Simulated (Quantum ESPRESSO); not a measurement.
## LiNbO₃: field gradients at the nuclei

```xyz
10
Lattice="2.6347 1.5212 4.6344 -2.6347 1.5212 4.6344 0.0000 -3.0423 4.6344" Properties=species:S:1:pos:R:3 pbc="T T T"
Li     0.0000     0.0000     3.4758
Li     0.0000     0.0000    10.4273
Nb     0.0000     0.0000     6.9516
Nb     0.0000     0.0000     0.0000
O     -0.6343    -1.5212     5.7930
O      0.6343     1.5212     8.1101
O      1.6345     0.2113     5.7930
O     -1.6345    -0.2113     8.1101
O     -1.0002     1.3099     5.7930
O      1.0002    -1.3099     8.1101
```
The cell comes from the Materials Project (a computed structure). It is LiNbO3 in R-3c; whether this form has been observed was not checked. Stability against distortions was not tested. Forces on the atoms reach 0.25 eV/Å at this level. The run has no spin polarisation.

Convention: |Vzz| is the largest principal value, η_Q = (Vxx − Vyy)/Vzz, |C_Q| = |eQVzz/h|. Cores are frozen. Against all-electron runs on small test molecules, this scheme's |Vzz| missed by +6 % on Li, −2 to +6 % on O. Nb had no test against all-electron runs.

Quadrupole moments taken as inputs (sizes, barn, from the tables of PySCF and pymatgen): ⁷Li 0.0401, ⁹³Nb 0.32, ¹⁷O 0.0256.

Q: What do the calculations give at each independent site (field gradients by a PBE PAW density (pw.x of a modified build of Quantum ESPRESSO, JTH datasets) with the all-electron reconstruction of Petrilli and co-workers, 22.5 Ha, k-mesh 5×5×5 through Γ)?

A: 
```
site                         site symmetry  Vzz (10²¹ V/m²)   η_Q  ∣C_Q∣ (MHz)
---------------------------  -------------  ---------------  ----  -----------
Li (atoms 1, 2)                         32             0.28  0.00   0.27 (⁷Li)
Nb (atoms 3, 4)                         -3            -0.66  0.00  5.08 (⁹³Nb)
O (atoms 5, 6, 7, 8, 9, 10)              2             1.23  0.23   0.76 (¹⁷O)
```
